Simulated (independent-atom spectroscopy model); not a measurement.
**Ion backscattering of Hf₃Nb₂Ga₃**

Material: Hf₃Nb₂Ga₃, density 10.553 g/cm³ (from a cell in the Crystallography Open Database). Simulated ion backscattering from a thin film (Rutherford cross sections with L'Ecuyer screening, mean atomic weights, no energy loss or resonances); ideal resolution, and atoms about as light as the ion give no peak.

Conditions: 0.3 MeV ¹H ions, scattering angle 120°.

| energy (keV) | assignment | relative intensity | kinematic factor | cross section (b/sr) |
| --- | --- | --- | --- | --- |
| 287.3 | Ga | 19.2 | 0.9576 | 24.2 |
| 290.4 | Nb | 22.2 | 0.9680 | 42.0 |
| 295.0 | Hf | 100.0 | 0.9832 | 126 |

Q: How do the shares of the listed intensity compare with the atomic fractions?

A: Hf: 70.7 % of the intensity, 37.5 % of the atoms; Nb: 15.7 % of the intensity, 25.0 % of the atoms; Ga: 13.6 % of the intensity, 37.5 % of the atoms. The Rutherford cross section grows roughly as Z².
